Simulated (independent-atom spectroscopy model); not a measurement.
Electron backscattering and penetration of V₂B₂Ir

Material: V₂B₂Ir, density 10.182 g/cm³ (from a DFT-relaxed cell). Monte Carlo simulation with 6000 electron tracks, free-atom Dirac elastic cross sections and the Joy-Luo stopping power; no straggling, secondaries or channelling.

Beam tilt 70° from the normal.

```tsv
beam (keV)	backscatter coefficient	mean exit energy / beam energy	depth holding 99 % of tracks (nm)	median deposition depth (nm)	radius holding 90 % of exits (nm)
3	0.59	0.78	45	9.2	28
7	0.62	0.81	150	36	94
25	0.64	0.84	1200	300	680
```

Run: 0.72 s of CPU time on 1 thread of Intel(R) Xeon(R) Processor @ 2.60GHz (shared host), peak memory 0.87 GiB.
